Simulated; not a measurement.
Starting cell, MgSe (rock salt):

```
MgSe
1.0
    0.00000     2.73608     2.73608
    2.73608     0.00000     2.73608
    2.73608     2.73608     0.00000
Se Mg
1 1
Direct
  0.00000   0.00000   0.00000
  0.50000   0.50000   0.50000
```

In this cell atom 2 (Mg, nearest neighbour Se at 2.736 Å; its periodic images, 3.9 Å or more away, move with it) is moved by s towards the nearest neighbour, unit vector (0.000, -1.000, 0.000); all other atoms and the cell stay fixed.

Calculation: r2SCAN (plane waves to 500 eV, PAW, scalar-relativistic). k mesh 8×8×8 (Γ-centred), Fermi-Dirac smearing 0.05 eV. The energy includes the smearing's −TS. Left out: 2 of 11 points, with atoms too close for the PAW data. MgSe was relaxed with its symmetry unable to fall. ΔE is measured from the undisplaced structure.

Task: Predict the ΔE (eV/cell) at s (Å) = -0.656, -0.492, -0.164, 0.164, 0.656.

Result: 
```
s (Å)   ΔE (eV/cell)
------  ------------
-0.656         1.208
-0.492         0.493
-0.164         0.033
0.164          0.033
0.656          1.208
```

(A displaced cell: forces are minus the slopes of the energy, force constants its curvatures, and phonons follow from these.)
